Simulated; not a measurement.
RaS, relaxed from a CuPt-type start to space group Fm-3m (read at 0.02 Å)

The computed numbers are results of r²SCAN, scalar-relativistic (no spin polarisation) in a plane-wave PAW code at 600 eV, 6×6×6 k-mesh, Gaussian smearing of 0.05 eV; PAW files: the program's generated set soft_2.

```
Ra S
1.0
     2.33888    1.35036    3.82628
    -2.33888    1.35036    3.82628
     0.00000   -2.70071    3.82628
Ra S
1 1
Direct
  0.50000 0.50000 0.50000
  0.00000 0.00000 0.00000
```

This is a trial structure: the heavier alkaline earths' oxides and chalcogenides take the rock-salt structure.

The cell is relaxed to zero pressure at this level.

Elastic constants come from the stress of slightly strained cells with relaxed atoms, in GPa, Voigt order xx, yy, zz, yz, xz, xy in the Cartesian frame of the vectors above. The crystal is cubic, but these axes aren't its cube axes, so the tensor shows more than three constants.

```
 69.9  23.2  30.2 -10.1   0.0   0.0
 23.2  69.9  30.2  10.1   0.0   0.0
 30.2  30.2  63.1   0.0   0.0   0.0
-10.1  10.1   0.0  30.4   0.0   0.0
  0.0   0.0   0.0   0.0  30.4 -10.1
  0.0   0.0   0.0   0.0 -10.1  23.3
```

Task: Work out the Voigt, Reuss and Hill moduli.

Result: Voigt: K = (C11 + C22 + C33 + 2(C12 + C13 + C23))/9 = 41 GPa, G = (C11 + C22 + C33 − C12 − C13 − C23 + 3(C44 + C55 + C66))/15 = 25 GPa. Reuss, from the compliances S = C⁻¹: K = 41 GPa, G = 21 GPa. Hill means: K = 41 GPa, G = 23 GPa.

Task: And Young's modulus, Poisson's ratio, Pugh's ratio and the anisotropy?

Result: E = 9KG/(3K + G) = 58 GPa, ν = (3K − 2G)/(6K + 2G) = 0.27, K/G = 1.80 (over the 1.75 that Pugh's rule, made for metals, takes as the line between brittle and ductile), universal anisotropy index 5G_V/G_R + K_V/K_R − 6 = 0.89. The eigenvalues of C are 16.1, 22, 33, 38, 55, 123 GPa, all positive.

Task: What sound velocities and Debye temperature follow for a polycrystal?

Result: With a density of 5.910 g/cm³ (mean mass 129.0 u, 36.25 Å³/atom), K = 41.1 and G = 22.91 GPa from the unrounded constants, v_l = √((K + 4G/3)/ρ) = 3480 m/s and v_t = √(G/ρ) = 1970 m/s. The mean [(1/v_l³ + 2/v_t³)/3]^(−1/3) is 2190 m/s, and θ_D = (ħ/k_B)(6π²/V)^(1/3) v_m ≈ 200 K, with V the volume an atom. This is the low-temperature, elastic estimate.

The equation of state, an independent route, gives B0 = 41 GPa, against 41 GPa here.

Run time: 59 s on 2 threads of Arm Neoverse V1 (shared host), peak memory 0.97 GiB.

No spin–orbit coupling, a notable omission for heavy elements.
